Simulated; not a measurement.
**Structure search for SrPrI**

These are results of an electronic-structure code, DFT PBE, scalar-relativistic, plane waves, PAW, and for the lanthanide a 4f-in-core norm-conserving potential, not measurements. Settings: cutoff 660 eV, Γ-centred meshes spaced at most about 0.3 Å⁻¹, and about 0.25 Å⁻¹ or finer for metals (2π included), Gaussian smearing. No spin polarisation.

Formation energies are uncorrected and refer to the elements' standard structures at the same level.

All energies are static (0 K, no zero-point motion). The comparison covers the computed candidates alone. Spin–orbit coupling, which can matter for I, is left out. The reference form of I is held partly by dispersion forces, which this level lacks.

Invented guesses were relaxed alike, and ends that match in structure were merged. ΔE counts from the first row. Coordination counts I atoms around Pr and Sr (those within 1.25 times the shortest such distance or 1.15 times the sum of covalent radii, 1.27 where that leaves under three; a plus sign parts nearer from farther groups; the shortest distance is added where it exceeds 1.18 times the sum of covalent radii). The ends were matched against large subsets of the Crystallography Open Database and the Materials Project, so a missing match doesn't prove that a structure is unreported.

```csv
#,reached from,type and space group,atoms,Å³/atom,coordination,ΔE (meV/atom),gap on mesh (eV),in databases
1,LiMnAs type (P4/nmm),P4/nmm (No. 129),6,48.9,"Sr 4, Pr 2+8 from 5.2 Å",0,0.00,no match
2,EuNiP type (P-6m2),P-6m2 (No. 187),3,39.7,"Sr 6, Pr 3",48,0.00,no match
3,CaCuSb type (P6_3/mmc),P6_3/mmc (No. 194),6,37.5,"Sr 5, Pr 6",133,0.00,no match
4,PrSiAg type (P-6m2),P-6m2 (No. 187),3,40.5,"Sr 3, Pr 6",200,0.00,no match
5,random cell,P4/mmm (No. 123),3,55.7,"Sr 8 from 4.8 Å, Pr 2",301,0.00,no match
6,random cell,P4/mmm (No. 123),3,52.3,"Sr 4, Pr 8 from 5.0 Å",474,0.00,no match
```

The lowest: Space group P4/nmm (No. 129), tetragonal, a = 5.290 Å, c = 10.494 Å. Sr has 4 I at 3.31 Å and 4 Pr at 4.19 Å; Pr is surrounded by 4 Pr at 3.74 Å and 4 Sr at 4.19 Å; I is surrounded by 4 Sr at 3.31 Å and 4 I at 3.74 Å. Its energy over the elements is −0.40 eV/atom. A negative formation energy is needed for stability but isn't enough: competing phases decide. An observed structure of this formula, if there is one, may be missing.

Space group P4/nmm:1 (No. 129). a = 5.290 Å, b = 5.290 Å, c = 10.494 Å, α = 90.00°, β = 90.00°, γ = 90.00°
```json
{"atom": "Sr", "site": "2c", "symmetry": "4mm", "x": "0.0000", "y": "0.5000", "z": "0.8101"}
{"atom": "Pr", "site": "2b", "symmetry": "-4m2", "x": "0.0000", "y": "0.0000", "z": "0.5000"}
{"atom": "I", "site": "2a", "symmetry": "-4m2", "x": "0.0000", "y": "0.0000", "z": "0.0000"}
```

The second: Space group P-6m2 (No. 187), hexagonal, a = 5.662 Å, c = 4.286 Å. Around Sr lie 6 I at 3.91 Å, 6 Pr at 3.91 Å and 2 Sr at 4.29 Å; Pr has 3 I at 3.27 Å, 6 Sr at 3.91 Å and 2 Pr at 4.29 Å; I is surrounded by 3 Pr at 3.27 Å, 6 Sr at 3.91 Å and 2 I at 4.29 Å. Counting I atoms around Pr and Sr, the first has Sr 4, Pr 2+8 from 5.2 Å and the second has Sr 6, Pr 3. Cells relaxed within their symmetry can be saddle points. Some types were kept out of the candidates beforehand, so the set may lack a known form.

The lanthanide is trivalent by construction, without f bands, f moments or other valences. The reference runs of the other elements, and any phases without the lanthanide, used 420 eV, which shifts energies against them by under 10 meV/atom. The lanthanide's reference is the lowest of its hcp, dhcp and fcc cells.
